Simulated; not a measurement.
YSi2: computed property card

YSi$_{2}$:
```
YSi2
1.0
    3.74197     0.00000     0.00000
    0.00000     3.74197     0.00000
    0.00000     0.00000     4.53925
Si Y
2 1
Direct
  0.50000   0.00000   0.00000
  0.00000   0.50000   0.00000
  0.00000   0.00000   0.50000
```

Space group P4/mmm (No. 123); conventional cell a = b = 3.7420 Å, c = 4.5392 Å, α = β = γ = 90.00°.

Method: r²SCAN in a plane-wave PAW code. Geometry: relaxed at this level of theory. Other levels are named where they apply.

Cell and energy:

```json
{
 "volume_per_atom": "21.19 Å³",
 "density": "3.79 g/cm³",
 "Formation energy from the elements (no fitted shifts)": "-0.38 eV/atom"
}
```

Electronic structure:

```json
{
  "electronic_character": "metallic (no gap)",
  "Density of states at the Fermi level": "0.23 states/eV per atom (mean over ±0.08 eV)"
}
```

Mechanics:

```json
{
  "Bulk modulus (Birch–Murnaghan fit)": "787 kbar",
  "Pressure derivative B′": "4.2",
  "Elastic constants (relaxed ions, GPa)": "C11 = 167, C12 = 2.6, C13 = 52.6, C33 = 195, C44 = 64.1, C66 = 25.0",
  "mechanical_stability": "stable (all eigenvalues of C positive)",
  "hill_bulk_and_shear_moduli": "80.8 and 54.1 GPa",
  "Young's modulus": "133 GPa",
  "Poisson's ratio": "0.23",
  "debye_temperature_from_the_elastic_constants": "450 K"
}
```

The cell is a constructed one: a structure type filled with these elements; neither database checked (COD, Materials Project) lists it. COD files the formula under space group No. 191, so this cell is another polymorph or a model. Its standing as an ambient phase is unchecked. The cell was relaxed with r²SCAN under the symmetry of its start; its stability against distortions is not shown here. The run is not spin-polarised. As this level gives no gap, shear constants depend on the k-mesh and smearing (Fermi–Dirac, 0.1 eV here). The references are the lowest solids computed at this level, not always the standard phases. Spin–orbit coupling is left out wherever it is not named.

Potentials: the later of the program's two PAW sets.
